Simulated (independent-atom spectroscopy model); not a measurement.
# X-ray reflectivity of AlAs / InSb / GaN

Model calculation of the specular X-ray reflectivity by Parratt recursion with Névot-Croce roughness and Henke factors; no beam divergence or background; θ is the grazing angle of incidence, not 2θ. Photon energy 10000 eV; layers from the top.

| layer | density (g/cm³) | thickness (nm) | roughness of its top (nm) |
| --- | --- | --- | --- |
| AlAs | 3.38 | 14.6 | 0.25 |
| InSb | 5.02 | 22.4 | 0.44 |
| GaN | 6.15 | substrate | 0.18 |

```tsv
θ (°)	log₁₀ R
0.07	-0.01
0.09	-0.01
0.11	-0.01
0.13	-0.01
0.15	-0.02
0.17	-0.03
0.19	-0.04
0.21	-0.09
0.23	-0.33
0.25	-1.19
0.27	-1.32
0.29	-0.98
0.31	-1.31
0.33	-1.72
0.35	-1.65
0.37	-1.77
0.39	-2.34
0.41	-3.57
0.43	-2.65
0.45	-2.59
0.47	-2.85
0.49	-2.64
0.51	-2.37
0.53	-2.35
0.55	-2.58
0.57	-2.98
0.59	-3.10
0.61	-3.04
0.63	-3.28
0.65	-4.12
0.67	-3.72
0.69	-3.20
0.71	-3.12
0.73	-3.29
0.75	-3.43
0.77	-3.29
0.79	-3.20
0.81	-3.32
0.83	-3.74
0.85	-4.38
```

The reflectivity stays below one half from 0.23° on. Away from its ends the grid shows 7 minima deeper than 0.02 in log₁₀ R, and log₁₀ R is -4.4 at 0.85°.
